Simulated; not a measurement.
Crystals of one structure type (zinc blende) and one family of elements, relaxed and computed with DFT-LDA with PAW potentials.

| crystal | V (Å³/atom) | B₀ by P(V) fit (GPa) |
|---|---|---|
| BN | 5.73 | 401 |
| GaN | 11.05 | 202 |
| BP | 11.32 | ? |
| AlP | 20.06 | 89.9 |
| AlAs | 22.29 | 75.4 |
| InP | 24.72 | 71.2 |

### Question
Fit a straight line to ln B₀ against ln V and predict the withheld value.

### Answer
Least squares on the 5 shown rows: ln B₀ = -1.22 × ln V + (8.162), with a scatter of 5 %. For BP this gives 182. The run itself gave 176, within the scatter.

All cells were relaxed under the symmetry of their starts (and spin orders); stability against distortions was not tested throughout. Scalar-relativistic: spin–orbit coupling is off unless named, which matters more the heavier the elements.

Potentials: the earlier of the program's two PAW sets. The files were generated under PBE; for other functionals the program regenerates the frozen cores, and for LDA and PBEsol the local potential too.
